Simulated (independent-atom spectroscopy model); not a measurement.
Angle-resolved photoemission from 8.3 nm SiC on GaAs

Calculated: angle-resolved photoelectron peak ratio of a uniform film on a substrate, with effective attenuation lengths from TPP-2M inelastic mean free paths (nominal band gaps) corrected for elastic scattering by the single-scattering albedo, Dirac-Hartree-Slater cross sections, magic-angle geometry in the dipole approximation. Angles are from the surface normal. Film SiC (3.01 g/cm³) on GaAs (5.32 g/cm³), photon energy 1253.6 eV, peaks C 1s (film) and As 3p3/2 (substrate).

Attenuation lengths: 1.97 nm for the film peak in the film, 2.21 nm for the substrate peak in the film and 1.98 nm in the substrate.

The ratio is R = R∞·[1 − exp(−d/(L_f cos θ))]/exp(−d/(L_s cos θ)), with L_f and L_s the first two lengths and R∞ = 0.8343 the ratio of the bulk signals, which holds the third.

```
emission angle (°)  film/substrate ratio
                 0                  35.1
                10                  37.2
                20                  44.8
                30                  63.2
                40                   112
                45                   168
                50                   286
```
